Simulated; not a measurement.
Here is the system:

Sb₂S₃:
```yaml
crystal:
  lattice:
    - [11.52795, 0.00000, 0.00000]
    - [0.00000, 3.83929, 0.00000]
    - [0.00000, 0.00000, 11.24833]
  atoms:
    - { symbol: Sb, position: [0.46974, 0.25000, 0.32646] }
    - { symbol: Sb, position: [0.03026, 0.75000, 0.82646] }
    - { symbol: Sb, position: [0.96974, 0.25000, 0.17354] }
    - { symbol: Sb, position: [0.53026, 0.75000, 0.67354] }
    - { symbol: Sb, position: [0.35347, 0.75000, 0.03454] }
    - { symbol: Sb, position: [0.14653, 0.25000, 0.53454] }
    - { symbol: Sb, position: [0.85347, 0.75000, 0.46546] }
    - { symbol: Sb, position: [0.64653, 0.25000, 0.96546] }
    - { symbol: S, position: [0.29627, 0.25000, 0.19005] }
    - { symbol: S, position: [0.20373, 0.75000, 0.69005] }
    - { symbol: S, position: [0.79627, 0.25000, 0.30995] }
    - { symbol: S, position: [0.70373, 0.75000, 0.80995] }
    - { symbol: S, position: [0.54932, 0.75000, 0.12185] }
    - { symbol: S, position: [0.95068, 0.25000, 0.62185] }
    - { symbol: S, position: [0.04932, 0.75000, 0.37815] }
    - { symbol: S, position: [0.45068, 0.25000, 0.87815] }
    - { symbol: S, position: [0.37599, 0.75000, 0.43882] }
    - { symbol: S, position: [0.12401, 0.25000, 0.93882] }
    - { symbol: S, position: [0.87599, 0.75000, 0.06118] }
    - { symbol: S, position: [0.62401, 0.25000, 0.56118] }
```

This is the r²SCAN+D4-relaxed structure. x, y and z are the axes in which the lattice vectors are written.

Problem. All from r²SCAN+D4 (plane waves, PAW), unless another level is named. Estimate the formation energy from the elements (no fitted shifts).

Solution. -0.32 eV/atom.

Problem. Give the hole effective mass.

Solution. 0.59, 0.71, 0.71 mₑ (principal values).

Problem. Next, the HSE06 gap on the r²SCAN+D4 cell?

Solution. 1.84 eV.

Problem. And the valence-band maximum?

Solution. at Γ.

Problem. And the conduction-band minimum?

Solution. on the Γ–Z line, 97 % of the way from Γ (k = 0.000, 0.000, 0.484 in fractions of the reciprocal vectors) (2 equivalent valleys).

Space group Pnma. The r²SCAN+D4 relaxation kept the symmetry of its start. The references are the lowest solids computed at this level, not always the standard phases. Spin–orbit coupling is left out wherever it is not named.

Potentials: the later of the program's two PAW sets.
